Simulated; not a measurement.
A comparison from first-principles data. When a metal or semiconductor film converts to its oxide, the product takes more or less room than the layer it consumed. Under 1 the scale is porous; far over 2 it tends to buckle or spall.

sapphire serves as the reference. A film 10 nm thick converts fully, free to grow only along its normal.

Computed with a plane-wave PAW program. volume per atom: PBEsol, relaxed cell; the element's atomic volume: PBEsol, the element in its room-temperature structure; ΔH_f: PBEsol, 0 K, against the elements in the same set-up, no fitted corrections.

Runs started from generated or typed cells of the structure named: IrO2; sapphire. No claim is made that these are known or stable phases: ZrO2 (Pnma, oP12). Over 15 meV/atom above the lowest phase of their formula at hand: ZrO2 (Pnma, oP12) (27 meV/atom, r²SCAN). Spin–orbit coupling is left out unless named. ΔH_f counts from the lowest computed solid of each element, oxygen or nitrogen as a molecular crystal: Al (Fm-3m), Ir (Fm-3m), O (C2/m, antiferromagnetic), Pb (Fm-3m), Sn (I4_1/amd), Zr (P6/mmm, the ω phase, which PBEsol puts just below the usual hcp metal).

| crystal | V (Å³/atom) | atoms per host atom | V of the element (Å³/atom) | ΔH_f (eV/atom) |
|---|---|---|---|---|
| IrO2 (rutile) | 10.51 | 3.000 | 14.05 | −0.841 |
| PbO2 (rutile) | 14.20 | 3.000 | 30.04 | −0.831 |
| sapphire (α-Al2O3), reference | 8.56 | 2.500 | 16.17 | −3.055 |
| SnO2 (rutile) | 12.18 | 3.000 | 26.88 | −1.687 |
| ZrO2 (Pnma, oP12) | 11.77 | 3.000 | 22.46 | −3.455 |

Model: volume per host atom = V × atoms per host atom; ratio = product volume per host atom/element's volume; thickness = start × ratio.

From the table, find product volume per host atom, Pilling–Bedworth ratio and final thickness for ZrO2 (Pnma, oP12).


- product volume per host atom: 11.77 × 3.000 = 35.310 Å³
- Pilling–Bedworth ratio: 35.310/22.46 = 1.572
- final thickness: 10 × 1.572 = 15.7 nm

Put the candidates in order of Pilling–Bedworth ratio, lowest first.

The same steps for every row:

| crystal | product volume per host atom (Å³) | Pilling–Bedworth ratio | final thickness (nm) |
|---|---|---|---|
| IrO2 (rutile) | 31.530 | 2.244 | 22.4 |
| PbO2 (rutile) | 42.600 | 1.418 | 14.2 |
| sapphire (α-Al2O3), reference | 21.400 | 1.323 | 13.2 |
| SnO2 (rutile) | 36.540 | 1.359 | 13.6 |
| ZrO2 (Pnma, oP12) | 35.310 | 1.572 | 15.7 |

By Pilling–Bedworth ratio (lowest first): sapphire (1.323 ± 0.044) ≈ SnO2 (1.359 ± 0.045) ≈ PbO2 (1.418 ± 0.047), ZrO2 (Pnma, oP12) (1.572 ± 0.052), IrO2 (2.244 ± 0.074). The ± follows from allowances picked for this note (volume per atom 1 %, element's atomic volume 1 %, 3 % for the model), carried to first order and added in quadrature; ≈ joins neighbours closer than their two ± added in quadrature.

Under 1: none. From 1 to 2: PbO2, sapphire, SnO2, ZrO2 (Pnma, oP12). Over 2: IrO2.

Grown layers are often amorphous and less dense than these crystals (thermal SiO2 exceeds the quartz figure). Phases over 50 meV/atom above the lowest one at hand were not drawn (by r²SCAN where it compared them, else by the largest value; a layered or molecular lowest phase counts only with a dispersion term); other phases could lie lower still. Values belong to the structures named, which need not be the stable ones; other polymorphs differ. Rows were sampled with a lean to familiar crystals, related or not, whatever their agreement with measurement; tables with many equal figures were not kept. Limits of the draw: ΔH_f under −0.1 eV/atom, no layered crystals; for ΔH_f, runs without a dispersion term and no Mn. As a rule kept out of such tables: 4f compounds, open-shell compounds run without a Hubbard term, cells found unstable in the tests at hand, cells close to a higher symmetry, and runs set to a pressure or over 12 % in volume from the crystal's fullest run.
